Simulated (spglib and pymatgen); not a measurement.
**ZnS: one structure**

Space group R3m, hexagonal axes (No. 160); a = b = 3.874 Å, c = 169.043 Å, α = β = 90.00°, γ = 120.00°

| atom | site | symmetry | x | y | z |
|---|---|---|---|---|---|
| Zn | 3a | 3m | 0.0000 | 0.0000 | 0.0000 |
| Zn | 3a | 3m | 0.0000 | 0.0000 | 0.9445 |
| Zn | 3a | 3m | 0.0000 | 0.0000 | 0.9074 |
| Zn | 3a | 3m | 0.0000 | 0.0000 | 0.8519 |
| Zn | 3a | 3m | 0.0000 | 0.0000 | 0.8148 |
| Zn | 3a | 3m | 0.0000 | 0.0000 | 0.7593 |
| Zn | 3a | 3m | 0.0000 | 0.0000 | 0.7223 |
| Zn | 3a | 3m | 0.0000 | 0.0000 | 0.6482 |
| Zn | 3a | 3m | 0.0000 | 0.0000 | 0.5926 |
| Zn | 3a | 3m | 0.0000 | 0.0000 | 0.5371 |
| Zn | 3a | 3m | 0.0000 | 0.0000 | 0.4630 |
| Zn | 3a | 3m | 0.0000 | 0.0000 | 0.4075 |
| Zn | 3a | 3m | 0.0000 | 0.0000 | 0.3519 |
| Zn | 3a | 3m | 0.0000 | 0.0000 | 0.2963 |
| Zn | 3a | 3m | 0.0000 | 0.0000 | 0.2222 |
| Zn | 3a | 3m | 0.0000 | 0.0000 | 0.1667 |
| Zn | 3a | 3m | 0.0000 | 0.0000 | 0.1111 |
| Zn | 3a | 3m | 0.0000 | 0.0000 | 0.0370 |
| S | 3a | 3m | 0.0000 | 0.0000 | 0.9862 |
| S | 3a | 3m | 0.0000 | 0.0000 | 0.9306 |
| S | 3a | 3m | 0.0000 | 0.0000 | 0.8936 |
| S | 3a | 3m | 0.0000 | 0.0000 | 0.8380 |
| S | 3a | 3m | 0.0000 | 0.0000 | 0.8010 |
| S | 3a | 3m | 0.0000 | 0.0000 | 0.7454 |
| S | 3a | 3m | 0.0000 | 0.0000 | 0.7084 |
| S | 3a | 3m | 0.0000 | 0.0000 | 0.6343 |
| S | 3a | 3m | 0.0000 | 0.0000 | 0.5788 |
| S | 3a | 3m | 0.0000 | 0.0000 | 0.5232 |
| S | 3a | 3m | 0.0000 | 0.0000 | 0.4492 |
| S | 3a | 3m | 0.0000 | 0.0000 | 0.3936 |
| S | 3a | 3m | 0.0000 | 0.0000 | 0.3380 |
| S | 3a | 3m | 0.0000 | 0.0000 | 0.2824 |
| S | 3a | 3m | 0.0000 | 0.0000 | 0.2084 |
| S | 3a | 3m | 0.0000 | 0.0000 | 0.1528 |
| S | 3a | 3m | 0.0000 | 0.0000 | 0.0972 |
| S | 3a | 3m | 0.0000 | 0.0000 | 0.0232 |

Primitive lattice vectors (Å):
```
 1.9369   1.1183  56.3476
-1.9369   1.1183  56.3476
 0.0000  -2.2366  56.3476
```

Q: Compute the reciprocal basis b1, b2, b3 (a_i·b_j = 2π δ_ij).

A: rows in 1/Å:
```
 1.6219   0.9364   0.0372
-1.6219   0.9364   0.0372
 0.0000  -1.8729   0.0372
```

Zone volume 0.3387 Å⁻³.

Q: Reduce the Γ-centred 8×8×8 Monkhorst–Pack mesh by symmetry and time reversal: how many points are left?

A: 65 of 512.

Q: Give a standard band path and its points in this reciprocal basis.

A: One answer among several that fit: the path of Hinuma et al. (seekpath, lattice type hR1): Γ–T, T–H_2, H_0–L, L–Γ, Γ–S_0, S_2–F, F–Γ.

```
point      k1       k2      k3
-----  ------  -------  ------
Γ      0.0000   0.0000  0.0000
T      0.5000   0.5000  0.5000
H_2    0.8331   0.1669  0.5000
H_0    0.5000  -0.1669  0.1669
L      0.5000   0.0000  0.0000
S_0    0.3335  -0.3335  0.0000
S_2    0.6665   0.0000  0.3335
F      0.5000   0.0000  0.5000
```

The structure is the DFT-relaxed one (GGA, GGA+U or r2SCAN) of Materials Project entry mp-1199343. By spglib and pymatgen, symprec 0.01 Å.
